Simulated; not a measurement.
TiS₂:
Space group P-3m1 (No. 164); a = b = 3.4153 Å, c = 5.7903 Å, α = β = 90.00°, γ = 120.00°

```tsv
atom	site	symmetry	x	y	z
Ti	1a	-3m.	0.0000	0.0000	0.0000
S	2d	3m.	0.3333	0.6667	0.2421
```

Relaxed with r²SCAN+D4.

Q: Decompose the optical modes at the zone centre into irreducible representations, and say which are infrared and Raman allowed.

A: Point group -3m: Γ_opt = A1g + A2u + Eg + Eu. Infrared: A2u, Eu. Raman: A1g, Eg.

Q: Assign frequencies (DFPT, r²SCAN+D4 in a plane-wave PAW code; without the LO–TO term).

A: Eu 101, Eg 250, A1g 342, A2u 377 cm⁻¹.

Symmetry was held in the r²SCAN+D4 relaxation; phonons on a q-mesh show no instability. The run is not spin-polarised.

Potentials: the earlier of the program's two PAW sets.
